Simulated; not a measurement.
BaTiO$_{3}$ (cubic perovskite), relaxed with PBE (plane waves, PAW): a = b = c = 4.0192 Å, α = β = γ = 90.00°.

| Property | Value |
|---|---|
| gap (eV) | 1.78 |
| ΔH_f (eV/atom) | -3.07 |
| B₀ by P(V) fit (GPa) | 163 |

Question: The same phase is relaxed and computed with r²SCAN in the same code. What are the cell and these values now?

Answer: a = b = c = 3.9941 Å, α = β = γ = 90.00°.

- gap (eV): 2.17
- ΔH_f (eV/atom): -3.37
- B₀ by P(V) fit (GPa): 181

Not the usual ambient phase: BaTiO3, cubic perovskite. All cells were relaxed under the symmetry of their starts (and spin orders); stability against distortions was not tested throughout. Rows with no word on spin ran without spin polarisation. Spin–orbit coupling is left out wherever it is not named.

Potentials: the later of the program's two PAW sets.

The program is a plane-wave DFT code.

Formation energies count from the lowest solids of the elements computed at the same level, not from gases.
